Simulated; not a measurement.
**NbGeO3: settings compared**

The input file (plane waves):

```yaml
crystal:
  lattice:
    - [5.447375, 0.0, 0.0]
    - [-2.723688, 4.717566, 0.0]
    - [0.0, -3.145041, 4.773808]
  atoms:
    - { symbol: Ge, position: [0.2762, 0.5524, 0.8286] }
    - { symbol: Ge, position: [0.7762, 0.5524, 0.3286] }
    - { symbol: Nb, position: [0.0093, 0.0186, 0.0279] }
    - { symbol: Nb, position: [0.5093, 0.0186, 0.5279] }
    - { symbol: O, position: [0.1402, 0.4963, 0.2499] }
    - { symbol: O, position: [0.7536, 0.8938, 0.2499] }
    - { symbol: O, position: [0.3561, 0.1097, 0.2499] }
    - { symbol: O, position: [0.2536, 0.1097, 0.7499] }
    - { symbol: O, position: [0.8561, 0.4963, 0.7499] }
    - { symbol: O, position: [0.6402, 0.8938, 0.7499] }
  symmetry: { tolerance: 0.0003 }
kpoints:
  mp_grid: { grid: [5, 5, 5], shift: [0, 0, 0] }
magnetization:
  spin_polarized: false
scf:
  occupations: { method: fermi_dirac, width: 0.0134 }
hamiltonian:
  pseudopotentials: { kind: paw }
  xc: pbe
basis:
  ecutwfc: 420
output:
  forces: true
  stress: true
  eigenvalues: true
  write_density: true
  write_potential: true
  elf: true
  volumetric_format: npy
```

Run with:

```bash
dft run input.yaml --threads 1 --pin off --max-ram 2560MiB --backend cpu --events-out ev --progress --plain --runs-dir out
```

Origin of the cell: a known structure type with other elements, at an estimated volume, so it need not be a known compound.

Output of this run (shortened):

```
Warning: crystal.lattice misses the space group found at crystal.symmetry.tolerance 3.0e-4 in a digit that the deck types, which is why this is a warning: making the lattice exact moves one o […]
Pseudopotentials: kind: paw
Pseudopotential: Ge, paw, valence charge 14, recommended cutoff 420 eV (normal), Ge.paw
Pseudopotential: Nb, paw, valence charge 13, recommended cutoff 420 eV (normal), Nb.paw
Pseudopotential: O, paw, valence charge 6, recommended cutoff 420 eV (normal), O.paw
Functional definition: PBE
  exchange = pbe_x(kappa = kappa, mu = beta*pi^2/3)
  correlation = pbe_c(beta = beta)
Crystal: 10 atoms, lattice volume = 122.679 Å³
Basis set: ecut = 420 eV, 2379 PW (Γ), exchange–correlation on 80×80×80 points (8 copies of the dense FFT grid, shifted against one another)
Bands: 55, of which v1, the nominal top of the filled ones, is band 45 counted from 1 (44 counted from 0)
Symmetry: 6 space group operations
[… 8 lines left out …]
Initial density: superposition of atomic densities (neutral atoms: chi_scale 0, normalization atom), corrected by the library's trained network
Functional: x = pbe(κ = 0.804, μ = 0.219515), c = pbe(β = 0.066725)
SCF iter   1: F=—  HF=-21101.351236 eV  Δρ=9.66e-3  dr2=2.01e-1
SCF iter   2: F=—  HF=-21101.323524 eV  Δρ=5.45e-3  dr2=7.62e-2  defer=43
SCF iter   3: F=—  HF=-21101.306327 eV  Δρ=1.20e-3  dr2=3.45e-3  defer=48
SCF iter   4: F=—  HF=-21101.305698 eV  Δρ=4.42e-4  dr2=2.17e-4  defer=48
SCF iter   5: F=—  HF=-21101.305616 eV  Δρ=2.12e-4  dr2=6.11e-5  defer=48
SCF iter   6: F=—  HF=-21101.305620 eV  Δρ=7.15e-5  dr2=7.15e-6  defer=48
SCF iter   7: F=—  HF=-21101.305624 eV  Δρ=1.83e-5  dr2=7.54e-7  defer=48
SCF iter   8: F=-21101.305624 eV  HF=-21101.305624 eV  Δρ=6.38e-6  dr2=8.38e-8
SCF 1 converged in 8 iterations: F = -21101.305624 eV  dr2 = 8.38e-8
SCF converged after 8 iterations
Free energy (F): -21101.305624 eV
Harris-Foulkes:  -21101.305624 eV  (|F-HF|=1.87e-8)
Internal energy: -21101.300865 eV  (E = F + TS)
E sigma→0 (E₀):  -21101.303244 eV
Entropy (-TS):   -0.004758 eV (-0.476 meV/atom)
Fermi energy:    12.787905 eV
--- Per-component energies (eV) ---
  E_band       = -489.145042
  E_kinetic    = 2058.066806
  E_local      = -7829.075441  (includes V_loc(G=0)·N_el)
  E_nonlocal   = 1346.634432
  E_hartree    = 3038.397507
  E_xc         = -944.961731
  E_vxc        = -1119.287357  (∫ρ·V_xc dr)
  E_paw        = -11116.391464  (= ΣΔE_a)
  E_vpaw       = -1022.285857  (= ΣTr[D̂ρ^β])
  E_aug_tail   = 0.015173  (compensation charges beyond the density's cutoff)
  E_ewald      = -7653.986147
  E_smearing   = -0.004758  (= −TS)
  Σ components = -21101.305624   (vs F -21101.305624, Δ=0.00e0)
--- Forces (eV/Å), atoms counted from 1 ---
  atom   1  Ge    -0.000000     0.000000     0.367188
  atom   2  Ge    -0.000000     0.000000     0.367188
  atom   3  Nb     0.000000    -0.000000    -1.370167
[… 2 lines left out …]
  atom   6  O     -0.750576     0.115658     0.334321
  atom   7  O      0.275125    -0.707847     0.334321
  atom   8  O     -0.275125    -0.707847     0.334321
  atom   9  O     -0.475451     0.592189     0.334321
  atom  10  O      0.750576     0.115658     0.334321
  max |Σ_I F_I| component: 3.32e-5 eV/Å
--- Stress (GPa, compression-positive) ---
        7.989786       0.000000       0.000000
        0.000000       7.989786      -0.000002
        0.000000      -0.000002       1.373384
  P = ⅓ Tr σ = 5.7843 GPa (57.843 kbar)
```

The same input was run again with these changes:

1. `hamiltonian.xc` pbe → rpbe
2. `hamiltonian.dispersion` default → d3bj
3. `kpoints.mp_grid.shift` [0, 0, 0] → [0.5, 0.5, 0.5]
4. `total_charge` default → 6; `scf.max_iter` default → 50

```csv
run,end,SCF iterations,P (GPa),max force component (eV/Å),moment (μB),ΔE(σ→0) (meV/atom)
base,converged,8,5.78,1.370,–,0
1,converged,9,9.67,1.382,–,–
2,converged,8,2.61,1.366,–,–
3,converged,8,5.73,1.390,–,-1.92
4,converged,9,–,2.336,–,–
```

Energies are compared only where functional, datasets, charge and starting cell are the same.

Not properties of the system: run 4 (a charge that the system can't hold).

Caveats of the base run: no moments, though an odd count or open d shells may carry them; the k mesh is coarse if the cell is a metal.

Run 1: forces of this functional can be a tenth off on datasets made under PBE.
Run 3: the k mesh keeps only part of the crystal's symmetry.
Run 4: charged cell with a uniform background, whose pressure depends on convention.

The base run ran for 45 s of wall time on 1 CPU thread(s) of a shared host, from the program's own first density.
